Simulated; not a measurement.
ZnTe:
```
ZnTe
1.0
    2.11964     1.22378     3.46060
   -2.11964     1.22378     3.46060
    0.00000    -2.44755     3.46060
Zn Te
1 1
Direct
  0.02667   0.02667   0.02667
  0.77666   0.77666   0.77666
```

Relaxed with LDA. Special points in fractions of this cell's reciprocal vectors: Γ (0.000, 0.000, 0.000); T (0.500, 0.500, 0.500); H2 (0.750, 0.250, 0.500); H0 (0.500, -0.250, 0.250); L (0.500, 0.000, 0.000); S0 (0.375, -0.375, 0.000); S2 (0.625, 0.000, 0.375); F (0.500, 0.000, 0.500).

### Question
List the band energies nearest the valence-band maximum at these points for plane-wave PAW LDA.

### Answer
In eV from the valence-band maximum; about four levels below and three above (degenerate sets whole), none deeper than 8.9 eV; points with the same levels are listed once.

```
k                        below                above
--  --------------------------  -------------------
Γ   -6.95 -6.95 0.00 0.00 0.00  1.27 4.32 4.32 4.32
T      -6.78 -5.54 -0.98 -0.98       1.70 4.99 4.99
H2     -6.62 -5.18 -3.09 -2.87       4.63 4.76 5.77
L      -6.78 -5.54 -0.98 -0.98       1.71 4.99 4.99
S0     -6.66 -5.20 -3.36 -1.98       2.49 4.72 7.79
F      -6.71 -5.31 -2.37 -2.37  2.12 2.14 9.99 9.99
```

Space group F-43m (zinc blende). Symmetry was held in the LDA relaxation; of distortions, only those at the zone centre were tested. Point labels and valley counts follow the cell and symmetry of the run, lower than the named group. Spin–orbit coupling is left out wherever it is not named.

Potentials: the later of the program's two PAW sets.
